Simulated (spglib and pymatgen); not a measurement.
Here is the system:

```cif
data_Ca2Cl4
_chemical_formula_sum 'Ca2 Cl4'
_space_group_name_H-M_alt 'P 1'
_space_group_IT_number 1
_cell_length_a 6.40524
_cell_length_b 6.40524
_cell_length_c 4.18433
_cell_angle_alpha 90.000
_cell_angle_beta 90.000
_cell_angle_gamma 90.000
loop_
_space_group_symop_operation_xyz
  'x, y, z'
loop_
_atom_site_label
_atom_site_type_symbol
_atom_site_fract_x
_atom_site_fract_y
_atom_site_fract_z
_atom_site_occupancy
Ca1 Ca 0.50000 0.50000 0.50000 1
Ca2 Ca 0.00000 0.00000 0.00000 1
Cl1 Cl 0.69680 0.69680 0.00000 1
Cl2 Cl 0.30320 0.30320 0.00000 1
Cl3 Cl 0.80320 0.19680 0.50000 1
Cl4 Cl 0.19680 0.80320 0.50000 1
```

Q: Determine the space group and list the independent atoms.

A: Tetragonal, point group 4/mmm, Pearson symbol tP6, rutile structure; the primitive cell holds 6 atoms. Sites, in one of the equivalent choices of origin:

Space group P4₂/mnm (No. 136); a = b = 6.405 Å, c = 4.184 Å, α = β = γ = 90.00°

| atom | site | symmetry | x | y | z |
|---|---|---|---|---|---|
| Ca | 2a | m.mm | 0.0000 | 0.0000 | 0.0000 |
| Cl | 4f | m.2m | 0.3032 | 0.3032 | 0.0000 |

Coordinates from mp-22904 of the Materials Project (computed, not measured). (spglib and pymatgen; tolerance 0.01 Å.)
